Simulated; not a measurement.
Problem. Each is relaxed and computed with plane-wave PAW r²SCAN. Which is the only metal?
A. V3Sb, A15 (Cr3Si type)
B. RbVF3, cubic perovskite
C. VBiO4, C2 (V on 2a, Bi on 2b, O on 4c, O on 4c)
D. GaSb, P6_3mc (Ga on 2b, Sb on 2b, Ga on 2a, Sb on 2a)

Solution. A, V3Sb, A15 (Cr3Si type). V3Sb: metal; GaSb: gap 0.42 eV (direct); VBiO4: gap 3.26 eV (direct); RbVF3: gap 2.77 eV (indirect). Spin orders computed, not proven ground states: RbVF3, cubic perovskite antiferromagnetic. Not the usual ambient phase: GaSb, P6_3mc (Ga on 2b, Sb on 2b, Ga on 2a, Sb on 2a); VBiO4, C2 (V on 2a, Bi on 2b, O on 4c, O on 4c). Standing as an ambient phase not checked: V3Sb, A15 (Cr3Si type); RbVF3, cubic perovskite. Began spin-polarised and lost the moments: V3Sb, A15 (Cr3Si type). All cells were relaxed under the symmetry of their starts (and spin orders); stability against distortions was not tested throughout. Rows with no word on spin ran without spin polarisation. No Hubbard U is applied. Spin–orbit coupling is left out wherever it is not named.

Potentials: the later of the program's two PAW sets.
